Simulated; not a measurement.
MgCdTe₂ in space group R3m (No. 160; Mg on 3a, Cd on 3a, Te on 3a, Te on 3a), DFT-PBE with PAW potentials, all energies at zero smearing, with the estimated change up to a 700 eV cutoff added, with one set of potentials and settings (totals compare only within such a set). Cell of 4 atoms (1 Mg, 1 Cd, 2 Te): -24140.857 eV.

| element | reference phase | E (eV/atom) |
|---|---|---|
| Mg | P6_3/mmc, 2 atoms in the cell | -1923.8026 |
| Cd | P6_3/mmc, 2 atoms in the cell | -8254.4547 |
| Te | P3_221, 3 atoms in the cell | -6979.9590 |

Formation energy per atom, worked out: (-24140.857 − 1×(-1923.8026) − 1×(-8254.4547) − 2×(-6979.9590))/4 = -0.670 eV/atom (-65 kJ per mol of atoms), at 0 K, without zero-point energy or fitted corrections.

The workflow started from a Materials Project entry (that database holds measured and hypothetical structures alike); the Crystallography Open Database copy checked does not list it. With Mg and Cd taken as one species the cell has the higher symmetry F-43m, so it may be an ordered model of a mixed-site phase. Its standing as an ambient phase is unchecked. Symmetry was held in the PBE relaxation; its stability against distortions is not shown here. The references are the lowest solids computed at this level, not always the standard phases. Scalar-relativistic: spin–orbit coupling is off unless named, which matters more the heavier the elements.

Potentials: the later of the program's two PAW sets.
